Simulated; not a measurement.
# Zr2N: a faulty run and its cure

The input below was meant for crystalline Zr2N, with PBE, plane waves and PAW.

```yaml
crystal:
  lattice:
    - [5.41300273, 0.0, 0.0]
    - [0.0, 5.41300273, 0.0]
    - [0.0, 0.0, 3.30778919]
  atoms:
    - { symbol: Zr, position: [0.3259762733, 0.3302880135, -0.0138191363] }
    - { symbol: Zr, position: [0.7508676848, 0.7159950624, 0.0077671073] }
    - { symbol: Zr, position: [0.736012676, 0.2045516556, 0.5031921235] }
    - { symbol: Zr, position: [0.1706450476, 0.768508377, 0.5176613548] }
    - { symbol: "N", position: [-0.0028484746, 0.0261731792, 0.0007240633] }
    - { symbol: "N", position: [0.4914629825, 0.5078844023, 0.5302345695] }
basis:
  ecutwfc: 420
kpoints:
  mp_grid: { grid: [4, 4, 6] }
hamiltonian:
  xc: pbe
scf:
  occupations: { method: gaussian, width: 0.1 }
output:
  forces: true
  stress: true
  eigenvalues: true
relax:
  adjacent_minimum: "off"
  f_tol: 0.005
  max_steps: 1
  cell: { stress_tol: 0.05 }
```

Command:

```bash
dft run input.yaml --threads 1 --pin off --max-ram 2560MiB --backend cpu --events-out ev --progress --plain --runs-dir out
```

Output, shortened (HF is the Harris–Foulkes energy, dr2 the density residual in eV):

```text
Pseudopotential: Zr, paw, valence charge 12, recommended cutoff 420 eV (normal)
Pseudopotential: N, paw, valence charge 5, recommended cutoff 420 eV (normal)
Crystal: 6 atoms, lattice volume = 96.920 Å³
Basis set: ecut = 420 eV, 1863 PW (Γ), exchange–correlation on 80×80×48 points (8 copies of the dense FFT grid, shifted against one another)
Bands: 35, of which v1, the nominal top of the filled ones, is band 29 counted from 1 (28 counted from 0)
Symmetry: 1 space group operations
Space group: P1 (ITA 1), of the structure as read, at distance tolerance 4.6e-5 Å
k-points: 52 of 96 (time reversal used)
Initial density: superposition of atomic densities, corrected by the library's trained network
SCF iter   1: HF=-17508.442283 eV  Δρ=9.08e-3  dr2=7.31e-2
SCF iter   2: HF=-17508.432546 eV  Δρ=4.49e-3  dr2=1.55e-2
SCF iter   3: HF=-17508.431964 eV  Δρ=2.08e-3  dr2=4.22e-3
SCF iter   4: HF=-17508.431591 eV  Δρ=4.24e-4  dr2=2.73e-4
   ...
SCF iter   9: HF=-17508.431570 eV  Δρ=1.37e-6  dr2=3.00e-9
SCF iter  10: HF=-17508.431570 eV  Δρ=4.01e-7  dr2=2.28e-10
SCF iter  11: F=-17508.431570 eV  HF=-17508.431570 eV  Δρ=1.79e-7  dr2=4.16e-11
SCF 1 converged in 11 iterations: F = -17508.431570 eV  dr2 = 4.16e-11
relax step   1: F+E_penalty+E_count = -17508.43157005 eV  Δ(F+E_penalty+E_count) = +0.000e0 eV  max|allowed force component| = 4.726e0 eV/Å  Δτ_max = 0.0000 Å  P = +8.621 GPa  Ω = 96.920 Å³  (11 SCF iters, accepted)
Step failed. What follows is not a result of the run: it is the report of the last solve that finished, which converged after 11 SCF iterations.
Free energy (F): -17508.431570 eV
E sigma→0 (E₀):  -17508.419983 eV
Entropy (-TS):   -0.023174 eV (-3.862 meV/atom)
Fermi energy:    14.950159 eV
--- Forces (eV/Å), atoms counted from 1 ---
  atom   1  Zr    -4.46620261    -2.54316880     1.91731515
  atom   2  Zr    -3.71896233    -1.13835046     0.19119019
  atom   3  Zr     4.72619130    -1.13881007    -0.05680215
  atom   4  Zr     2.46202833     3.26324705    -0.38556938
  atom   5  N      0.50259912     0.03339413     0.19097140
  atom   6  N      0.49434181     1.52368447    -1.85710440
--- Stress (GPa, compression-positive) ---
       10.310236      -1.788193      -2.136980
       -1.788193       7.437148      -2.055196
       -2.136980      -2.055196       8.114448
  P = ⅓ Tr σ = 8.6206 GPa (86.206 kbar)
```

**Question.** Why did this happen?

**Answer.** The fault is a relaxation cut at too few steps. Forces or stress still stood over their tolerances at the last step allowed. The cure is more steps.

Mended input, as a difference:

```diff
 relax:
-  max_steps: 1
+  max_steps: 100
```

The mended run converges, with a pressure of 0.00 GPa, a largest force of 0.005 eV/Å, no gap.

The mended run took 2 min on 1 thread of Arm Neoverse V1, on a shared host, peak memory 0.41 GiB.